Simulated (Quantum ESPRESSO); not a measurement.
**Band energies of Zn₂SeS**

```xyz
4
Lattice="1.9422 1.1213 6.3466 -1.9422 1.1213 6.3466 0.0000 -2.2426 6.3466" Properties=species:S:1:pos:R:3 pbc="T T T"
S      0.0000     0.0000     2.3891
Zn     0.0000     0.0000     0.0739
Zn     0.0000     0.0000     9.4487
Se     0.0000     0.0000    11.8878
```

PBE (Quantum ESPRESSO, PseudoDojo norm-conserving, 86 Ry, scalar-relativistic); path ΓLB1,BZΓX,QFP1Z,LP; energies in eV from the valence-band maximum.

```csv
k (1/Å),point,band 27,band 28,band 29,band 30,band 31,band 32,band 33,band 34
0.00,Γ,-1.22,-1.22,-0.21,0.00,0.00,1.55,2.87,5.87
0.21,,-1.83,-1.35,-0.91,-0.36,-0.21,2.32,3.53,5.58
0.42,,-2.91,-2.27,-1.65,-0.80,-0.68,3.32,4.20,5.16
0.74,,-4.08,-3.32,-2.07,-1.86,-1.32,3.70,4.13,5.26
0.95,L,-4.70,-2.80,-2.55,-2.16,-1.47,3.66,4.08,5.52
1.31,,-4.69,-3.37,-3.07,-2.12,-1.86,4.79,5.02,5.51
1.55,B1,-4.91,-3.37,-2.98,-2.03,-1.73,4.08,4.14,5.66
1.55,B,-4.91,-3.37,-2.98,-2.03,-1.73,4.08,4.14,5.66
1.67,,-4.87,-3.13,-2.72,-2.00,-1.68,3.85,3.96,5.47
2.00,,-3.96,-2.32,-2.08,-1.66,-1.31,4.07,4.34,4.76
2.23,,-3.32,-1.91,-1.74,-1.14,-0.63,3.81,4.45,5.11
2.57,Z,-3.05,-1.06,-1.06,-0.24,-0.24,2.73,3.28,6.30
2.81,,-1.42,-1.15,-1.15,-0.11,-0.11,2.37,3.03,5.85
3.06,Γ,-1.22,-1.22,-0.21,0.00,0.00,1.55,2.87,5.87
3.36,,-2.28,-1.56,-1.54,-0.61,-0.24,2.75,4.03,5.54
3.57,,-3.17,-2.73,-2.13,-1.40,-0.50,3.62,4.88,5.43
3.87,,-4.30,-3.12,-3.00,-2.65,-1.10,4.34,5.32,5.62
4.07,,-4.77,-3.47,-3.07,-2.37,-1.57,4.10,5.10,5.49
4.17,X,-4.87,-3.52,-2.92,-2.09,-1.74,3.88,4.82,5.42
4.17,Q,-4.87,-3.52,-2.92,-2.09,-1.74,3.88,4.82,5.42
4.48,,-4.91,-2.91,-2.37,-1.58,-1.21,3.25,3.38,4.17
4.68,F,-4.91,-2.53,-2.47,-1.06,-0.98,2.76,2.97,3.59
4.68,P1,-4.72,-2.51,-2.44,-1.51,-1.08,3.09,3.30,3.79
4.85,,-4.25,-2.28,-2.23,-1.81,-0.98,3.22,3.56,3.91
5.03,,-3.70,-2.13,-1.96,-1.85,-0.77,3.64,3.93,4.27
5.20,,-3.33,-2.00,-1.56,-1.40,-0.51,3.74,4.30,4.74
5.47,,-3.06,-1.17,-1.10,-0.37,-0.26,2.84,3.42,6.05
5.55,Z,-3.05,-1.06,-1.06,-0.24,-0.24,2.73,3.28,6.30
5.55,L,-4.70,-2.80,-2.55,-2.16,-1.47,3.66,4.08,5.52
5.89,P,-4.72,-2.51,-2.44,-1.51,-1.08,3.09,3.30,3.79
```

The PBE gap is direct, 1.55 eV at Γ.

Spin-orbit splittings are left out.

Geometry relaxed with PBEsol.

The structure is a Materials Project entry; no match was found in the copy of COD used, and its stability was not checked.
